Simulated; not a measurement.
HfIr$_{3}$:
```yaml
crystal:
  lattice:
    - [-1.96588, 1.96588, 3.93719]
    - [1.96588, -1.96588, 3.93719]
    - [1.96588, 1.96588, -3.93719]
  atoms:
    - { symbol: Ir, position: [0.50000, 0.50000, 0.00000] }
    - { symbol: Ir, position: [0.75000, 0.25000, 0.50000] }
    - { symbol: Ir, position: [0.25000, 0.75000, 0.50000] }
    - { symbol: Hf, position: [0.00000, 0.00000, 0.00000] }
```

Relaxed with PBEsol. Special points in fractions of this cell's reciprocal vectors: Γ (0.000, 0.000, 0.000); X (0.000, 0.000, 0.500); P (0.250, 0.250, 0.250); N (0.000, 0.500, 0.000); M (0.500, 0.500, -0.500); S (0.312, 0.688, -0.312); S0 (-0.312, 0.312, 0.312); R (-0.125, 0.125, 0.500); G (0.500, 0.500, -0.125).

Question: List the band energies nearest the Fermi level at these points for the unnamed program at the PBEsol level (PAW).

Answer: In eV from the Fermi level; about four levels below and three above (degenerate sets whole), none deeper than 8.9 eV; points with the same levels are listed once.

```tsv
k	below	above
Γ	-1.76 -1.76 -1.39 -0.95	0.04 1.80 2.66
X	-1.71 -1.71 -0.84 -0.30	0.23 0.45 0.55
P	-1.41 -1.31 -1.31 -1.21	0.30 2.59 2.59
N	-2.20 -1.34 -1.24 -1.15	0.37 0.53 1.09
M	-1.26 -1.26 -0.08 -0.08	0.26 0.77 1.80
S	-1.53 -1.15 -0.99 -0.15	0.41 1.02 2.37
R	-0.70 -0.18 -0.18 -0.08	0.64 3.18 3.85
```

Space group I4/mmm. The cell is a constructed one: a structure type filled with these elements; neither database checked (COD, Materials Project) lists it. COD files the formula under space group No. 221. Its standing as an ambient phase is unchecked. The cell was relaxed with PBEsol under the symmetry of its start; its stability against distortions is not shown here. No spin polarisation was allowed. Scalar-relativistic: spin–orbit coupling is off unless named, which matters more the heavier the elements.

Potentials: the earlier of the program's two PAW sets. The files were generated under PBE; for other functionals the program regenerates the frozen cores, and for LDA and PBEsol the local potential too.
